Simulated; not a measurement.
Question: Monolayer Ti₂NO₂ (M2XT2 MXene (fcc sites)-type, P-3m1 in the vacuum cell, 5 atoms) is relaxed with r²SCAN+D4 in a plane-wave PAW code. What in-plane lattice and thickness result?

Answer: a = 2.979 Å; 4.39 Å between the outermost nuclei.

Electronic character: metallic. Work function: 5.72 eV. Bader charges: O -1.19, Ti +2.09, N -1.79 e.

The layer was typed in or built on a layer type; whether it exists free-standing was not checked. The r²SCAN+D4 relaxation kept the symmetry of its start; its stability against distortions is not shown here. The workflow began spin-polarised and lost its moments. The compound may be a true metal, but semilocal functionals without U, or a wrong spin order, can also close a gap.

Potentials: the later of the program's two PAW sets.
